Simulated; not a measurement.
Input:

VC:
```
VC
1.0
    0.00000     2.05836     2.05836
    2.05836     0.00000     2.05836
    2.05836     2.05836     0.00000
V C
1 1
Direct
  0.00000   0.00000   0.00000
  0.50000   0.50000   0.50000
```

This is the PBEsol-relaxed structure.

Question: All from PBEsol in a plane-wave PAW code, unless another level is named. Estimate the highest zone-centre frequency.

Answer: 572 cm⁻¹.

Question: Give the Poisson's ratio.

Answer: 0.22.

Question: And the elastic constants (relaxed ions, GPa)?

Answer: C11 = 703, C12 = 141, C44 = 198.

Space group Fm-3m (rock salt). The PBEsol relaxation kept the symmetry of its start; of distortions, only those at the zone centre were tested. The workflow began spin-polarised and lost its moments. As this level gives no gap, shear constants depend on the k-mesh and smearing (Fermi–Dirac, 0.1 eV here). As this level gives no gap, phonon frequencies hold no LO–TO term and depend on the k-mesh and smearing (Fermi–Dirac, 0.1 eV here).

Potentials: the later of the program's two PAW sets.
